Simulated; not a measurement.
Input file for the program:

Input:
```yaml
crystal:
  lattice:
    - [6.7767622468, 0.0, 0.0]
    - [0.0, 7.2337814545, 0.0]
    - [-5.0028386557, 0.0, 6.8067017364]
  atoms:
    - { symbol: La, position: [0.1829244747, 0.6544867116, 0.2823549349] }
    - { symbol: La, position: [0.8170755253, 0.3455132884, 0.7176450651] }
    - { symbol: La, position: [0.8170755253, 0.1544867116, 0.2176450651] }
    - { symbol: La, position: [0.1829244747, 0.8455132884, 0.7823549349] }
    - { symbol: As, position: [0.6906714137, 0.6632449497, 0.3042474114] }
    - { symbol: As, position: [0.3093285863, 0.3367550503, 0.6957525886] }
    - { symbol: As, position: [0.3093285863, 0.1632449497, 0.1957525886] }
    - { symbol: As, position: [0.6906714137, 0.8367550503, 0.8042474114] }
    - { symbol: O, position: [0.6584317337, 0.6085852538, 0.4826051961] }
    - { symbol: O, position: [0.3415682663, 0.3914147462, 0.5173948039] }
    - { symbol: O, position: [0.3415682663, 0.1085852538, 0.0173948039] }
    - { symbol: O, position: [0.6584317337, 0.8914147462, 0.9826051961] }
    - { symbol: O, position: [0.8933829859, 0.8403191606, 0.3898194955] }
    - { symbol: O, position: [0.1066170141, 0.1596808394, 0.6101805045] }
    - { symbol: O, position: [0.1066170141, 0.3403191606, 0.1101805045] }
    - { symbol: O, position: [0.8933829859, 0.6596808394, 0.8898194955] }
    - { symbol: O, position: [0.3987383085, 0.7857924945, 0.6195518604] }
    - { symbol: O, position: [0.6012616915, 0.2142075055, 0.3804481396] }
    - { symbol: O, position: [0.6012616915, 0.2857924945, 0.8804481396] }
    - { symbol: O, position: [0.3987383085, 0.7142075055, 0.1195518604] }
    - { symbol: O, position: [0.8209629053, 0.001928949, 0.7529316846] }
    - { symbol: O, position: [0.1790370947, 0.998071051, 0.2470683154] }
    - { symbol: O, position: [0.1790370947, 0.501928949, 0.7470683154] }
    - { symbol: O, position: [0.8209629053, 0.498071051, 0.2529316846] }
kpoints:
  mp_grid: { grid: [5, 4, 4] }
hamiltonian:
  xc: r2scan
  pseudopotentials: { kind: paw }
scf:
  occupations: { method: gaussian, width: 0.01 }
relax:
  f_tol: 0.01
  max_steps: 60
  cell: { stress_tol: 0.015 }
output: { eigenvalues: true }
```

Output (shortened):

```
Pseudopotential: La, paw, valence charge 11
Pseudopotential: As, paw, valence charge 15
Pseudopotential: O, paw, valence charge 6
Functional definition: r2SCAN
Crystal: 24 atoms, lattice volume = 333.676 Å³
Basis set: ecut = 500 eV, 8497 PW (Γ), exchange–correlation on 200×216×256 points (64 copies of the dense FFT grid, shifted against one another)
Bands: 124, of which v1, the nominal top of the filled ones, is band 100 counted from 1 (99 counted from 0)
Symmetry: 4 space group operations
Space group: P21/c (ITA 14), of the structure as read, at distance tolerance 6.9e-5 Å
k-points: 33 of 80
SCF iter   1: F=—  HF=-53635.020150 eV  |F-HF|=—  |Δ(HF+E_count)|=         —  Δρ=1.02e-2  dr2=4.30e-1  dr2_τ=1.35e0  ethr=1.77e-3  ⟨swp⟩=7.1  Hψ=16574  notcnv=0
preconditioner: auto → Resta (q_TF=auto, 2.505 Å⁻¹)
SCF iter   2: F=—  HF=-53635.366883 eV  |F-HF|=—  |Δ(HF+E_count)|=   3.47e-1  Δρ=5.28e-3  dr2=7.48e-2  dr2_τ=8.49e-3  ethr=2.15e-4  ⟨swp⟩=4.0  Hψ=8604  notcnv=0  defer=365
SCF iter   3: F=—  HF=-53635.349486 eV  |F-HF|=—  |Δ(HF+E_count)|=   1.74e-2  Δρ=1.48e-3  dr2=7.21e-3  dr2_τ=6.87e-4  ethr=3.74e-5  ⟨swp⟩=7.9  Hψ=7854  notcnv=0  defer=368
SCF iter   4: F=—  HF=-53635.348874 eV  |F-HF|=—  |Δ(HF+E_count)|=   6.12e-4  Δρ=4.42e-4  dr2=4.33e-4  dr2_τ=6.03e-5  ethr=3.60e-6  ⟨swp⟩=6.5  Hψ=8294  notcnv=0  defer=324
SCF iter   5: F=—  HF=-53635.348974 eV  |F-HF|=—  |Δ(HF+E_count)|=   9.95e-5  Δρ=1.47e-4  dr2=8.66e-5  dr2_τ=6.28e-6  ethr=2.17e-7  ⟨swp⟩=3.8  Hψ=8304  notcnv=0  defer=255
SCF iter   6: F=—  HF=-53635.349021 eV  |F-HF|=—  |Δ(HF+E_count)|=   4.68e-5  Δρ=4.26e-5  dr2=7.59e-6  dr2_τ=4.56e-7  ethr=4.33e-8  ⟨swp⟩=2.0  Hψ=7480  notcnv=0  defer=255
SCF iter   7: F=—  HF=-53635.349024 eV  |F-HF|=—  |Δ(HF+E_count)|=   3.18e-6  Δρ=3.16e-5  dr2=3.22e-6  dr2_τ=3.18e-7  ethr=3.79e-9  ⟨swp⟩=2.0  Hψ=6471  notcnv=0  defer=255
SCF iter   8: F=—  HF=-53635.349023 eV  |F-HF|=—  |Δ(HF+E_count)|=   6.33e-7  Δρ=8.78e-6  dr2=3.31e-7  dr2_τ=1.73e-8  ethr=1.61e-9  ⟨swp⟩=2.0  Hψ=6349  notcnv=0  defer=255
SCF iter  10: F=-53635.349023 eV  HF=-53635.349023 eV  |F-HF|=6.61e-9  |Δ(HF+E_count)|=   1.42e-8  Δρ=1.70e-6  dr2=1.05e-8  dr2_τ=3.15e-10  ethr=5.00e-11  ⟨swp⟩=4.0  Hψ=12423  notcnv=0
SCF 1 converged in 10 iterations: F = -53635.349023 eV  dr2 = 1.05e-8
relax step   1: F+E_penalty+E_count = -53635.34902327 eV  Δ(F+E_penalty+E_count) = +0.000e0 eV  max|allowed force component| = 3.934e-3 eV/Å  Δτ_max = 0.0000 Å  P = +0.002 GPa  Ω = 333.676 Å³  (10 SCF iters, dr2 threshold 1.00e-7 eV, accepted)
Crystal: 24 atoms, lattice volume = 333.676 Å³
iter 1 solved again at ethr=3.69e-8 eV; its pass at ethr=3.10e-3 eV (dr2=7.38e-5 eV) is discarded
SCF iter   1: F=—  HF=-53635.348957 eV  |F-HF|=—  |Δ(HF+E_count)|=         —  Δρ=1.85e-6  dr2=1.18e-8  dr2_τ=4.27e-10  ethr=3.69e-8  ⟨swp⟩=4.9  Hψ=31499  notcnv=0
preconditioner: auto → Resta (q_TF=auto, 2.505 Å⁻¹)
SCF iter   2: F=—  HF=-53635.349023 eV  |F-HF|=—  |Δ(HF+E_count)|=   6.63e-5  Δρ=6.25e-7  dr2=1.15e-9  dr2_τ=3.75e-10  ethr=5.92e-12  ⟨swp⟩=3.0  Hψ=8705  notcnv=0
SCF iter   3: F=—  HF=-53635.349023 eV  |F-HF|=—  |Δ(HF+E_count)|=  2.04e-10  Δρ=3.28e-7  dr2=4.92e-10  dr2_τ=2.07e-11  ethr=1.00e-12  ⟨swp⟩=2.1  Hψ=7232  notcnv=0
SCF iter   4: F=—  HF=-53635.349023 eV  |F-HF|=—  |Δ(HF+E_count)|=  8.73e-11  Δρ=7.41e-8  dr2=3.72e-11  dr2_τ=2.35e-12  ethr=1.00e-12  ⟨swp⟩=1.0  Hψ=4092  notcnv=0
SCF iter   5: F=-53635.349023 eV  HF=-53635.349023 eV  |F-HF|=1.46e-11  |Δ(HF+E_count)|=    0.00e0  Δρ=4.22e-8  dr2=7.83e-12  dr2_τ=4.80e-13  ethr=1.00e-12  ⟨swp⟩=6.1  Hψ=17582  notcnv=0
SCF 2 converged in 5 iterations: F = -53635.349023 eV  dr2 = 7.83e-12
relax step   2: F+E_penalty+E_count = -53635.34902327 eV  Δ(F+E_penalty+E_count) = -5.035e-9 eV  max|allowed force component| = 3.951e-3 eV/Å  Δτ_max = 0.0000 Å  P = +0.003 GPa  Ω = 333.676 Å³  stress off target by 5.23e-3 GPa  SCF on the basis re-selected at …
basis re-selected at this cell: Δ(F+E_penalty+E_count) = -5.035e-9 eV, ΔP = +0.000 GPa vs the last step
the relaxation is at rest under the 4 symmetry operations that the run kept from its start: a minimum is not shown …
SCF converged after 5 iterations
Stability not checked: this state was not tested for a lower state beside it, because too few of the mixer's solves of this state at the end of the SCF gave a …
Free energy (F): -53635.349023 eV
Harris-Foulkes:  -53635.349023 eV  (|F-HF|=1.46e-11)
Internal energy: -53635.349023 eV  (E = F + TS)
E sigma→0 (E₀):  -53635.349023 eV
Fermi energy:    9.681409 eV
--- Per-component energies (eV) ---
  E_band       = -1417.640416
  E_kinetic    = 4002.627906
  E_local      = -15828.635092  (includes V_loc(G=0)·N_el)
  E_nonlocal   = -1514.979464
  E_hartree    = 7224.677042
  E_xc         = -1998.338388
  E_vxc        = -2673.471582  (∫ρ·V_xc dr)
  E_paw        = -31733.793431  (= ΣΔE_a)
  E_vpaw       = -14.950399  (= ΣTr[D̂ρ^β])
  E_aug_tail   = 0.016312  (compensation charges beyond the density's cutoff)
  E_vtau       = 162.397641  (kinetic-family band-sum trace: ∫τ·v_τ [+ j·A + Jᵃ·Aᵃ] dr)
  E_ewald      = -13780.857272
  E_core_change = -6.066636  (= ΣΔE_core)
  E_smearing   =  0.000000  (= −TS)
  E_closure    = 0.000000  (closes the sum)
  Σ components = -53635.349023   (vs F -53635.349023, Δ=0.00e0)
  [band-id]    e_kinetic+e_local+e_nonlocal+2·e_hartree+e_vxc+e_vpaw+e_augmentation_tail+e_vtau = -1417.640595   (vs E_band -1417.640416, Δ=-1.79e-4)
--- Forces (eV/Å), atoms counted from 1 ---
  atom   1  La     0.00001358    -0.00151065     0.00053968
  atom   2  La    -0.00001358     0.00151065    -0.00053968
  atom   3  La    -0.00001358    -0.00151065    -0.00053968
  atom   4  La     0.00001358     0.00151065     0.00053968
  atom   5  As    -0.00049992    -0.00391365     0.00023962
  atom   6  As     0.00049992     0.00391365    -0.00023962
  atom   7  As     0.00049992    -0.00391365    -0.00023962
  atom   8  As    -0.00049992     0.00391365     0.00023962
  atom   9  O      0.00063575     0.00028198    -0.00050917
  atom  10  O     -0.00063575    -0.00028198     0.00050917
  atom  11  O     -0.00063575     0.00028198     0.00050917
  atom  12  O      0.00063575    -0.00028198    -0.00050917
  atom  13  O      0.00152189     0.00395101     0.00010049
  atom  14  O     -0.00152189    -0.00395101    -0.00010049
  atom  15  O     -0.00152189     0.00395101    -0.00010049
  atom  16  O      0.00152189    -0.00395101     0.00010049
  atom  17  O      0.00009665     0.00002255    -0.00041118
  atom  18  O     -0.00009665    -0.00002255     0.00041118
  atom  19  O     -0.00009665     0.00002255     0.00041118
  atom  20  O      0.00009665    -0.00002255    -0.00041118
  atom  21  O     -0.00148711    -0.00039881    -0.00099389
  atom  22  O      0.00148711     0.00039881     0.00099389
  atom  23  O      0.00148711    -0.00039881     0.00099389
  atom  24  O     -0.00148711     0.00039881    -0.00099389
  max |Σ_I F_I| component: 2.17e-19 eV/Å
--- Stress (GPa, compression-positive) ---
        0.005004       0.000000       0.001344
        0.000000       0.005213       0.000000
        0.001339       0.000000      -0.002674
  P = ⅓ Tr σ = 0.0025 GPa (0.025 kbar)
--- Band table (eV; the first three rows and the last of 33) ---
  k-point 0: bands = ["-28.9004", "-28.9004", "-28.8999", "-28.8999", "-28.8848", "-28.8846", "-28.8845", "-28.8843", "-28.8740", "-28.8740", "-28.8738", "-28.8738", "-28.7796", "-28.7796", "-28.7795", "-28.7795", "-28.7559", "-28.7559", "-28.7558", …
  k-point 1: bands = ["-28.9004", "-28.9003", "-28.9000", "-28.8999", "-28.8848", "-28.8846", "-28.8845", "-28.8843", "-28.8740", "-28.8739", "-28.8738", "-28.8738", "-28.7796", "-28.7796", "-28.7795", "-28.7795", "-28.7559", "-28.7558", "-28.7558", …
  k-point 2: bands = ["-28.9002", "-28.9002", "-28.9001", "-28.9001", "-28.8847", "-28.8847", "-28.8844", "-28.8844", "-28.8739", "-28.8739", "-28.8738", "-28.8738", "-28.7796", "-28.7796", "-28.7795", "-28.7795", "-28.7559", "-28.7559", "-28.7558", …
  k-point 32: bands = ["-28.9003", "-28.9003", "-28.9000", "-28.9000", "-28.8846", "-28.8846", "-28.8845", "-28.8845", "-28.8740", "-28.8740", "-28.8738", "-28.8738", "-28.7795", "-28.7795", "-28.7795", "-28.7795", "-28.7558", "-28.7558", "-28.7558", …
--- Relaxed structure (1 steps of the walk, 1 accepted, 1 SCFs on fresh bases) ---
  F+E_penalty+E_count = -53635.34902327 eV   max|allowed force component| = 3.951e-3 eV/Å   (the final SCF, on the basis selected at the relaxed cell)
  cell:  # Å, volume = 333.6755 Å³
    - [6.7767622468, 0.0, 0.0]
    - [0.0, 7.2337814545, 0.0]
    - [-5.0028386557, 0.0, 6.8067017364]
  atoms:
    - { symbol: La, position: [0.1829244747, 0.6544867116000002, 0.2823549349000001] }
    - { symbol: La, position: [0.8170755253000002, 0.3455132884, 0.7176450651000001] }
    - { symbol: La, position: [0.8170755253000002, 0.1544867116, 0.21764506510000003] }
    - { symbol: La, position: [0.18292447470000012, 0.8455132884, 0.7823549349000001] }
    - { symbol: As, position: [0.6906714137, 0.6632449497, 0.3042474114] }
    - { symbol: As, position: [0.30932858630000004, 0.3367550503, 0.6957525886000001] }
    - { symbol: As, position: [0.30932858630000004, 0.1632449497, 0.19575258860000003] }
    - { symbol: As, position: [0.6906714137, 0.8367550503, 0.8042474114000001] }
    - { symbol: O, position: [0.6584317337000001, 0.6085852538, 0.48260519610000013] }
    - { symbol: O, position: [0.34156826630000003, 0.3914147462, 0.5173948039000001] }
    - { symbol: O, position: [0.3415682663, 0.1085852538, 0.017394803900000002] }
    - { symbol: O, position: [0.6584317337, 0.8914147462, 0.9826051961000001] }
    - { symbol: O, position: [0.8933829859, 0.8403191606, 0.38981949550000006] }
    - { symbol: O, position: [0.10661701410000007, 0.1596808394, 0.6101805045000002] }
    - { symbol: O, position: [0.10661701410000002, 0.3403191606, 0.11018050450000001] }
    - { symbol: O, position: [0.8933829859000001, 0.6596808394, 0.8898194955000001] }
    - { symbol: O, position: [0.3987383085000001, 0.7857924945, 0.6195518604] }
    - { symbol: O, position: [0.6012616915000002, 0.2142075055, 0.3804481396] }
    - { symbol: O, position: [0.6012616915000002, 0.2857924945, 0.8804481396000001] }
    - { symbol: O, position: [0.39873830850000014, 0.7142075055, 0.11955186040000002] }
    - { symbol: O, position: [0.8209629053000002, 0.001928949, 0.7529316846000002] }
    - { symbol: O, position: [0.17903709470000004, 0.998071051, 0.24706831540000002] }
    - { symbol: O, position: [0.17903709470000018, 0.501928949, 0.7470683154000001] }
    - { symbol: O, position: [0.8209629053, 0.49807105100000004, 0.2529316846] }
```

Cost: very roughly 5 core-minutes on shared cores.

Space group P2_1/c. The first step of the workflow began from a Materials Project structure, measured or hypothetical; the Crystallography Open Database copy checked does not list it. Its standing as an ambient phase is unchecked. Symmetry was held in the r²SCAN relaxation; its stability against distortions is not shown here. Spin–orbit coupling is left out wherever it is not named.

Potentials: the later of the program's two PAW sets.

The program is a plane-wave DFT code.
